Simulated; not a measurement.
Input and command of a plane-wave DFT calculation:

```yaml
crystal:
  lattice:
    - [2.9764078218, 0.0, 0.0]
    - [0.0, 4.2092763087, 0.0]
    - [0.0, 0.0, 26.413914463]
  atoms:
    - { symbol: Al, position: [0.0, 0.5, 0.3218000881] }
    - { symbol: Ru, position: [0.5, 0.0, 0.3218000881] }
    - { symbol: Al, position: [0.0, 0.0, 0.4014792343] }
    - { symbol: Ru, position: [0.5, 0.5, 0.4014792343] }
    - { symbol: Al, position: [0.0, 0.5, 0.4803617672] }
    - { symbol: Ru, position: [0.5, 0.0, 0.4802000987] }
    - { symbol: Al, position: [0.0, 0.0, 0.5599048022] }
    - { symbol: Ru, position: [0.5, 0.5, 0.5592055209] }
    - { symbol: C, position: [0.5, 0.1666666667, 0.6250219965] }
    - { symbol: H, position: [0.5, 0.1666666667, 0.6666667138] }
basis:
  ecutwfc: 420
kpoints:
  mp_grid: { grid: [10, 7, 1] }
hamiltonian:
  xc: pbesol
scf:
  occupations: { method: gaussian, width: 0.1 }
output:
  forces: true
  eigenvalues: true
relax:
  adjacent_minimum: "off"
  f_tol: 0.03
  max_steps: 70
  constraints: [{ sites: [0, 1, 2, 3] }]
efield:
  axis: 3
  dipole_correction: true
  ramp_width: 0.04
```

```bash
dft run input.yaml --threads 2 --pin off --max-ram 5120MiB --backend cpu --events-out ev --progress --plain --runs-dir out
```

Processor: Intel(R) Xeon(R) Platinum 8488C (Sapphire Rapids), 2 threads, on a host shared with other jobs.

How long does it run, and how much memory does it take?

About 110 s on 2 threads of Intel(R) Xeon(R) Platinum 8488C (Sapphire Rapids) (shared host), peak memory 0.77 GiB. It solves 51 bands at 24 k points (the mesh reduced by symmetry) with about 6403 plane waves, in 54 SCF iterations over 8 ionic steps.
